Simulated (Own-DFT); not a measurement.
# Response to strain: 2H SiC, 72 atoms (C36Si36)

Calculated results; nothing here was measured. They come from Own-DFT, an in-house plane-wave density functional program, since retired, whose code no person has reviewed. Each row is one single-point run on a periodic cell that was not relaxed, without spin or spin-orbit coupling.

Settings of every run: PBE; PseudoDojo norm-conserving scalar-relativistic files; cutoff 42 hartree; 4 x 4 x 3 k mesh centred on Gamma; Fermi-Dirac smearing of 0.1 eV.

Known limits: forces on such cells passed a denser k mesh, each cell not checked; stress not checked against mesh or cutoff.

Unstrained cell vectors in Å: (9.248, 0.000, 0.000); (-4.624, 8.009, 0.000); (0.000, 0.000, 10.068). The unstrained cell has measured lattice constants (interpolated for alloys), not those of this functional. That, the random moves and any unrelaxed bonds set the pressure at no strain. Each run strains this cell uniformly, with the atoms carried along. Every atom was also moved at random, by a Gaussian of width 0.05 Å on each axis. Strain is the symmetric tensor, in per cent. Stress is positive in tension, and the pressure is minus a third of its trace.

```
run,e_xx (%),e_yy (%),e_zz (%),e_yz (%),e_xz (%),e_xy (%),s_xx (GPa),s_yy (GPa),s_zz (GPa),s_yz (GPa),s_xz (GPa),s_xy (GPa),P (GPa),E (meV/atom)
1,1.08,1.38,-1.18,-0.38,-0.07,1.96,1.37,2.89,-12.96,-0.79,-0.55,8.69,2.90,27.1
2,1.77,1.58,1.58,0.71,0.88,1.16,6.42,6.75,1.57,2.23,2.67,5.22,-4.91,9.5
3,1.79,-0.64,1.91,0.47,-1.78,-1.10,5.15,-4.07,2.79,1.41,-5.25,-4.42,-1.29,10.4
4,0.44,0.60,-1.49,0.78,0.89,-0.48,-2.64,-0.35,-16.88,2.14,2.54,-2.23,6.62,20.2
5,0.45,-1.24,0.82,-1.40,1.10,-1.89,-3.92,-11.13,-2.37,-4.49,3.94,-9.08,5.81,35.2
6,1.15,-1.57,-0.47,-0.22,0.71,-1.27,0.39,-12.79,-9.82,-0.79,1.51,-7.58,7.41,13.0
7,0.86,-0.84,-0.63,-1.52,-0.78,0.89,0.35,-7.93,-11.76,-4.89,-1.89,3.09,6.44,11.8
8,-1.87,-0.56,1.16,-1.47,0.01,-1.73,-15.60,-10.51,-0.94,-5.70,-0.36,-11.03,9.02,32.9
9,0.11,-0.93,-0.79,1.78,-1.08,1.69,-4.58,-11.52,-12.89,5.80,-3.35,8.99,9.66,41.0
10,0.48,0.13,1.10,-1.08,-1.19,0.53,-2.04,-3.20,0.95,-3.73,-3.84,0.86,1.43,3.9
11,1.03,-0.43,-1.87,-1.13,0.63,1.80,-0.52,-6.59,-17.77,-3.21,2.44,7.37,8.29,38.5
12,-0.32,-1.11,1.60,1.02,0.35,-1.03,-5.69,-10.77,1.32,3.51,0.82,-4.91,5.05,10.9
13,0.95,-0.47,-1.26,-0.12,1.69,0.95,0.38,-6.84,-17.54,0.51,6.09,3.99,8.00,40.4
14,1.03,-0.89,-0.75,1.54,-1.82,-0.33,-2.16,-10.56,-9.08,4.00,-5.61,-2.02,7.27,43.6
15,-1.68,1.02,1.79,-1.94,1.95,1.67,-13.30,-1.17,3.04,-6.68,5.97,8.26,3.81,48.2
16,0.19,1.09,0.24,0.51,-1.09,0.84,-2.19,1.84,-5.50,1.18,-3.22,4.01,1.95,0.0
17,1.06,1.98,-0.90,1.79,-0.23,-1.77,?,?,?,?,?,?,?,?
```

E is the free energy for each atom above the lowest run shown.

## Worked fit

Each stress component was fitted by least squares to a constant and the strains of the runs shown, as fractions, with shears doubled. Shear strains stay in the fit of a normal stress only where such slopes are resolved. The slopes, in GPa:

| stress | at no strain | per e_xx | per e_yy | per e_zz | scatter |
|---|---|---|---|---|---|
| s_xx | -4.9 | 551 ± 25 | 67 ± 24 | 33 ± 20 | 0.94 |
| s_yy | -5.1 | 152 ± 23 | 565 ± 22 | 53 ± 18 | 0.86 |
| s_zz | -7.4 | 7 ± 37 | 16 ± 36 | 584 ± 30 | 1.41 |

Each shear stress against twice its own strain: yz 161 ± 5, xz 156 ± 6, xy 253 ± 13 GPa. These are stiffnesses along x, y and z of the frame in which the cell vectors are given, which need not be the crystal's axes. The atoms are held to the strained lattice; where symmetry lets them move under strain, relaxing them would lower some slopes. The table should be nearly symmetric about its diagonal, and what it lacks of that shows the noise. A ninth of its sum, 225 ± 6 GPa, estimates the bulk modulus near the mean pressure of these runs, 4.8 GPa, so it lies above the value at zero pressure.

## Withheld run

Question: what normal stresses and pressure should run 17 give?

The fit gives s_xx = 1.9, s_yy = 7.2, s_zz = -12.3 and P = 1.1 GPa. The calculation gave 2.97, 6.10, -11.49 and P = 0.81 GPa.
